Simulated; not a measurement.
Input:

B:
```yaml
crystal:
  lattice:
    - [1.87762, 0.00000, 0.00000]
    - [0.00000, 1.87762, 0.00000]
    - [0.00000, 0.00000, 1.87762]
  atoms:
    - { symbol: B, position: [0.00000, 0.00000, 0.00000] }
```

This is the PBEsol-relaxed structure.

**Question.** All from the unnamed program at the PBEsol level (PAW), unless another level is named. Give the electronic character.

**Answer.** metallic (no gap).

**Question.** Predict the density of states at the Fermi level.

**Answer.** 0.29 states/eV per atom (mean over ±0.08 eV).

Space group Pm-3m (simple cubic). The cell is a constructed one: a structure type filled with these elements; neither database checked (COD, Materials Project) lists it. It is not the phase usual at ambient conditions (space group No. 166). Symmetry was held in the PBEsol relaxation; whether a distortion lowers the energy is not shown.

Potentials: the earlier of the program's two PAW sets. The files were generated under PBE; for other functionals the program regenerates the frozen cores, and for LDA and PBEsol the local potential too.
